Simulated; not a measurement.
GaN (wurtzite), relaxed and computed with several functionals (plane waves, PAW).

```csv
functional,a (Å),c (Å),V (Å³/atom),gap (eV),B₀ by P(V) fit (GPa)
r²SCAN,[?],[?],[?],[?],[?]
HSE06,3.185,5.179,11.37,3.20,198
PBE,3.219,5.243,11.76,1.71,172
LDA,3.152,5.138,11.05,2.13,202
```

Problem. Complete the blanks.

Solution. 
- r²SCAN, a (Å): 3.183
- r²SCAN, c (Å): 5.184
- r²SCAN, V (Å³/atom): 11.37
- r²SCAN, gap (eV): 2.35
- r²SCAN, B₀ by P(V) fit (GPa): 196

All cells were relaxed under the symmetry of their starts (and spin orders); stability against distortions was not tested throughout. Spin–orbit coupling is left out wherever it is not named.

Potentials: the earlier of the program's two PAW sets. The files were generated under PBE; for other functionals the program regenerates the frozen cores, and for LDA and PBEsol the local potential too.

The program is a plane-wave DFT code.
